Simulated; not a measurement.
Here is the system:

CdS:
Space group Fm-3m (No. 225); a = b = c = 5.4948 Å, α = β = γ = 90.00°

```tsv
atom	site	symmetry	x	y	z
Cd	4a	m-3m	0.0000	0.0000	0.0000
S	4b	m-3m	0.5000	0.5000	0.5000
```
(The calculation used a cell of 2 atoms; values per cell refer to that cell.)

This is the PBE-relaxed structure.

Question: All from PBE (plane waves, PAW), unless another level is named. Give the formation energy from the elements (no fitted shifts).

Answer: -0.52 eV/atom.

Question: Predict the HSE06 gap on the PBE cell.

Answer: 1.22 eV.

Question: Give the weight of the conduction-edge state by species (Voronoi cells).

Answer: Cd 74 %, S 26 %.

This is a known high-pressure phase of the composition, computed here at zero pressure and temperature. The cell was relaxed with PBE under the symmetry of its start. At this level the phase is dynamically unstable (imaginary phonons). The references are the lowest solids computed at this level, not always the standard phases. Spin–orbit coupling is left out wherever it is not named.

Potentials: the later of the program's two PAW sets.
